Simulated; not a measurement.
An input:

Input:
```yaml
crystal:
  lattice:
    - [-1.5649662447, 1.5649662447, 3.4097993275]
    - [1.5649662447, -1.5649662447, 3.4097993275]
    - [1.5649662447, 1.5649662447, -3.4097993275]
  atoms:
    - { symbol: Be, position: [0.75, 0.25, 0.5] }
    - { symbol: Be, position: [0.25, 0.75, 0.5] }
    - { symbol: Be, position: [0.5, 0.5, 0.0] }
    - { symbol: Ni, position: [0.0, 0.0, 0.0] }
kpoints:
  mp_grid: { grid: [18, 18, 18] }
  band_path:
    path:
      - [[0.0, 0.0, 0.0], [0.0, 0.0, 0.5], [0.25, 0.25, 0.25], [0.0, 0.5, 0.0], [0.0, 0.0, 0.0], [0.5, 0.5, -0.5], [0.3026613898, 0.6973386102, -0.3026613898]]  # Γ-X-P-N-Γ-M-S
      - [[-0.3026613898, 0.3026613898, 0.3026613898], [0.0, 0.0, 0.0]]  # S_0-Γ
      - [[0.0, 0.0, 0.5], [-0.1053227795, 0.1053227795, 0.5]]  # X-R
      - [[0.5, 0.5, -0.1053227795], [0.5, 0.5, -0.5]]  # G-M
    npoints: 12
hamiltonian:
  xc: r2scan
  pseudopotentials: { kind: paw }
scf:
  n_extra_bands: 8
  convergence: { dr2_threshold: 0.0000000001 }
  occupations: { method: gaussian, width: 0.1 }
checkpoint: { write: metal.run }
output:
  forces: true
  stress: true
  eigenvalues: true
  cutoff_correction: 700 eV
  dos:
    e_range: [-15.0, 12.0]
    de: 0.05
    nscf_kmesh: { grid: [28, 28, 28] }
    projected: { site_lists: { cell: [Be, Ni] } }
```

How many symmetry operations and irreducible k-points will the run report?

16 operations, 480 of 5832 k-points.

With a cutoff of 500 eV, how many plane waves at Γ?

845.

It took very roughly 2.5 core-minutes on shared server cores.

Space group I4/mmm. The first step of the workflow began from a Materials Project structure, measured or hypothetical; the Crystallography Open Database copy checked does not list it. With Be and Ni taken as one species the sites form a face-centred cubic lattice stretched along c, so it may be an ordered model of a mixed-site phase. Its standing as an ambient phase is unchecked. The cell was relaxed with r²SCAN under the symmetry of its start; whether a distortion lowers the energy is not shown. The run is not spin-polarised.

Potentials: the later of the program's two PAW sets.

The program is a plane-wave DFT code.
